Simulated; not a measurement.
HfO₂:
```cif
data_Hf4O8
_chemical_formula_sum 'Hf4 O8'
_space_group_name_H-M_alt 'P 1'
_space_group_IT_number 1
_cell_length_a 5.54068
_cell_length_b 3.31669
_cell_length_c 6.46826
_cell_angle_alpha 90.000
_cell_angle_beta 90.000
_cell_angle_gamma 90.000
loop_
_space_group_symop_operation_xyz
  'x, y, z'
loop_
_atom_site_label
_atom_site_type_symbol
_atom_site_fract_x
_atom_site_fract_y
_atom_site_fract_z
_atom_site_occupancy
Hf1 Hf 0.75212 0.25000 0.10898 1
Hf2 Hf 0.24788 0.75000 0.89102 1
Hf3 Hf 0.74788 0.75000 0.60898 1
Hf4 Hf 0.25212 0.25000 0.39102 1
O1 O 0.97752 0.75000 0.34041 1
O2 O 0.02248 0.25000 0.65959 1
O3 O 0.52248 0.25000 0.84041 1
O4 O 0.47752 0.75000 0.15959 1
O5 O 0.86021 0.75000 0.92433 1
O6 O 0.13979 0.25000 0.07567 1
O7 O 0.63979 0.25000 0.42433 1
O8 O 0.36021 0.75000 0.57567 1
```

Relaxed with r²SCAN.

Decompose the optical modes at the zone centre into irreducible representations, and say which are infrared and Raman allowed.

Point group mmm: Γ_opt = 6Ag + 3Au + 3B1g + 5B1u + 6B2g + 2B2u + 3B3g + 5B3u. Infrared: B1u, B2u, B3u. Raman: Ag, B1g, B2g, B3g.

Assign frequencies (DFPT, r²SCAN in a plane-wave PAW code; without the LO–TO term).

Au 83, B3g 108, Ag 118, B1g 121, B1u 124, B3u 164, Ag 176, B2g 211, B2g 255, B1u 262, B2u 264, B3u 308, Au 317, Ag 361, B2g 375, B3u 381, B1g 392, B1u 409, B3g 428, Ag 456, Au 481, B3u 522, B2u 548, B2g 561, Ag 570, B2g 578, B1u 610, B3g 611, B1g 612, Ag 636, B1u 654, B2g 665, B3u 706 cm⁻¹.

Subscripts of B labels follow the axes of the standard setting.

Space group Pnma. The first step of the workflow began from a Materials Project structure, measured or hypothetical; the Crystallography Open Database copy checked does not list it. It is not the phase usual at ambient conditions (space group No. 14, 29). The r²SCAN relaxation kept the symmetry of its start; of distortions, only those at the zone centre were tested. No spin polarisation was allowed. Scalar-relativistic: spin–orbit coupling is off unless named, which matters more the heavier the elements.

Potentials: the later of the program's two PAW sets.
